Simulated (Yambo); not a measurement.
Yambo run on GaAl₃N₄ (space group Pm, No. 6). The wavefunctions are PBE (stringent potentials; pw.x of Quantum ESPRESSO, ONCV potentials, no spin-orbit coupling) ones on a 2×4×2 mesh (25 occupied bands); a = 5.0435 Å, b = 3.1301 Å, c = 5.4179 Å, α = 90.00°, β = 90.04°, γ = 90.00°.

Yambo input:

```
rim_cut
gw0
dyson
el_el_corr
HF_and_locXC
ppa
em1d
RandQpts= 1000000
RandGvec= 1 Ry
EXXRLvcs= 114 Ry
VXCRLvcs= 456 Ry
Chimod= "HARTREE"
% BndsRnXp
 5 | 378 |
%
NGsBlkXp= 9 Ry
% LongDrXp
 1.0 | 1.0 | 1.0 |
%
PPAPntXp= 27.2114 eV
% GbndRnge
 1 | 378 |
%
GTermKind= "BG"
DysSolver= "n"
ExtendOut
% QPkrange
 1 | 1 | 25 | 26 |
%
```

k points by index: 1 = Γ.

Table of the .qp output:

```
#    K-point    Band    Eo [eV]    E [eV]    E-Eo [eV]    Vxc [eV]    Vnlxc [eV]    Sc|Eo [eV]    Sc|E [eV]    dSc/dw|Eo [eV]    Re(Z)    Im(Z)
#
    1    25    0.000000    -0.682654    -0.682654    -17.50504    -21.26803    2.903250    3.080337    -7.057909    0.794044    -0.001159
    1    26    3.566228    4.162690    0.596462    -13.28926    -8.763203    -3.798875    -3.929595    -5.962818    0.820256    -0.001020
```
(The two width columns are left out.) Convergence of these settings isn't established.

Geometry relaxed with PBEsol.

The structure is a Materials Project entry; no match was found in the copy of COD used, and its stability was not checked.
